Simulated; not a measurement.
HgF₂ (started from an entry of an open crystallographic database), relaxed with r2SCAN+rVV10, was run in a PAW code under altered settings. All numbers are computed, without spin polarisation but where a row says otherwise.

```xyz
3
Lattice="0.0000 2.7601 2.7601 2.7601 0.0000 2.7601 2.7601 2.7601 0.0000" Properties=species:S:1:pos:R:3 pbc="T T T"
Hg    0.0000    0.0000    0.0000
F     1.3800    1.3800    1.3800
F     4.1401    4.1401    4.1401
```

The base run's other keys:
```yaml
kpoints:
  mp_grid: { grid: [6, 6, 6] }
hamiltonian:
  xc: pbe
scf:
  occupations: { method: fixed }
  n_extra_bands: 4
```

It takes 6 iterations with 869 plane waves at 420 eV and 16 k points, and leaves a mean stress of +6.77 GPa. The gap over this mesh is 0.939 eV.

Outcomes, with energy and stress as changes against the base:
```tsv
setting	outcome	ΔF (meV/atom)	Δ mean stress (GPa)	gap on the mesh (eV)	iterations
kpoints.mp_grid.grid: [2, 4, 6]	converged, warned	+7.4	+0.08	0.930	6
basis.ecutwfc: 350	converged, warned	+75	-0.01	0.937	6
scf.occupations: methfessel_paxton 0.001	converged	0.0	0.00	0.939	5
scf.occupations: methfessel_paxton 0.05	converged	0.0	0.00	0.939	5
basis.ecutwfc: 80	converged, warned	+242035	-266.49	none	9
hamiltonian.dispersion: rvv10	refused	–	–	–	–
scf.occupations: cold 0.05	converged	0.0	0.00	0.939	5
scf.occupations: methfessel_paxton 4	converged	+543	-5.30	–	7
scf.mixing.beta: 0.005	converged	0.0	0.00	0.939	11
hamiltonian.xc: r2scan (cutoff then 500 eV)	converged	–	-5.16	1.497	7
hamiltonian.xc: pw91	refused	–	–	–	–
```
A dash marks a value that wasn't obtained or can't be compared. Stress is positive in compression. Its mean hides that meshes of lower symmetry stress the axes unequally.

- kpoints.mp_grid.grid: [2, 4, 6]. The free energy moves by +7.4 meV an atom, the mean stress by +0.08 GPa (single components by up to 0.4) and the gap on the mesh by -0.009 eV (to 0.930). The mesh breaks the crystal's symmetry, so the stress, and any force that symmetry no longer fixes, lose it too. The mesh is too coarse. Warned: symmetry narrowed by mesh.
- basis.ecutwfc: 350. 609 plane waves in place of 869. The free energy moves by +75 meV an atom, the mean stress by -0.01 GPa and the gap on the mesh by -0.002 eV (to 0.937). The basis is too small: these are errors of the cutoff. Warned: cutoff below recommended.
- basis.ecutwfc: 80. 65 plane waves in place of 869. The free energy moves by +242035 meV an atom, the mean stress by -266.49 GPa and the gap on the mesh by -5.305 eV (no gap is left). The basis is too small: these are errors of the cutoff. Warned: band overlap at count, cutoff below recommended, metallic iterate, unresolved pair at count.
- hamiltonian.dispersion: rvv10. The input is refused before any iteration. Error: inconsistent input (hamiltonian.dispersion, hamiltonian.xc): `dispersion: rvv10` has no transferable b for PBE exchange — Sabatini et al. (2013) fitted b=6.3 to rPW86, and the PBE refits of Peng & Perdew (2017) are task-dependent (b=6.6 S22 / b=10.0 layered). Use `xc: {exchange: rpw86, correlation […]
- scf.occupations: methfessel_paxton 4. The free energy moves by +543 meV an atom, the mean stress by -5.30 GPa and the gap on the mesh by +0.102 eV (to 1.042). The term −TS is +927 meV an atom, of a sign that arises since this scheme's broadening is partly negative. A width of 4 eV moves electrons across a gap of 0.94 eV: this is no longer the ground state.
- hamiltonian.xc: r2scan. The cutoff follows the functional, from 420 to 500 eV. The mean stress moves by -5.16 GPa and the gap on the mesh by +0.558 eV (to 1.497). It's another functional on the same cell, so totals aren't comparable.
- hamiltonian.xc: pw91. It is rejected at once. Error: YAML parse error: line 13 column 7: hamiltonian.xc: unknown variant `pw91`, expected one of […]

Within 1 meV an atom, 0.1 GPa and 0.005 eV of the base stay: scf.occupations: methfessel_paxton 0.001; scf.occupations: methfessel_paxton 0.05; scf.occupations: cold 0.05; scf.mixing.beta: 0.005.

Spin-orbit coupling is left out; in compounds of Pb, Bi, Tl or Hg it can lower a gap by up to about 1 eV, split its edges or invert the bands.

Cost: 10 of the runs behind this (inputs of 3 atoms) took 0.33 to 1.1 s of wall time each (median 0.49 s), on 4 threads (processor not recorded). Among them: PBE single point, 0.44 s. Launch command: `dft run input.yaml --threads 4 --pin off --max-ram 3686MiB --backend cpu --events-out ev --progress --plain --runs-dir out`. The program was a development build.
